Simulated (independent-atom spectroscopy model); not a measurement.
# X-ray reflectivity of Sc / W / VO₂ / GaAs

Calculated: specular X-ray reflectivity by Parratt recursion with Névot-Croce roughness and Henke factors; no beam divergence or background; θ is the grazing angle of incidence, not 2θ. Photon energy 17479.3 eV; layers from the top.

```
layer  density (g/cm³)  thickness (nm)  roughness of its top (nm)
   Sc             2.76            4.85                        0.7
    W            16.48            27.2                       0.21
  VO₂              4.5            7.52                       0.14
 GaAs             5.32       substrate                       0.97
```

(θ (°), log₁₀ R): (0.060, -0.01), (0.070, -0.01), (0.080, -0.02), (0.090, -0.02), (0.100, -0.02), (0.110, -0.03), (0.120, -0.03), (0.130, -0.04), (0.140, -0.04), (0.150, -0.05), (0.160, -0.06), (0.170, -0.07), (0.180, -0.09), (0.190, -0.10), (0.200, -0.13), (0.210, -0.16), (0.220, -0.20), (0.230, -0.27), (0.240, -0.41), (0.250, -0.66), (0.260, -0.80), (0.270, -0.93), (0.280, -1.29), (0.290, -1.39), (0.300, -1.23), (0.310, -1.26), (0.320, -1.54), (0.330, -1.92), (0.340, -1.76), (0.350, -1.53), (0.360, -1.52), (0.370, -1.72), (0.380, -2.14), (0.390, -2.26), (0.400, -1.92), (0.410, -1.75), (0.420, -1.80), (0.430, -2.05), (0.440, -2.52), (0.450, -2.59), (0.460, -2.22), (0.470, -2.04), (0.480, -2.06), (0.490, -2.28), (0.500, -2.74), (0.510, -3.12), (0.520, -2.69), (0.530, -2.41), (0.540, -2.34), (0.550, -2.45), (0.560, -2.76), (0.570, -3.38), (0.580, -3.50), (0.590, -2.93), (0.600, -2.67), (0.610, -2.62), (0.620, -2.74), (0.630, -3.06), (0.640, -3.76), (0.650, -3.83)

The reflectivity stays below one half from 0.24° on. Away from its ends the grid shows 6 minima deeper than 0.02 in log₁₀ R, and log₁₀ R is -3.8 at 0.65°.
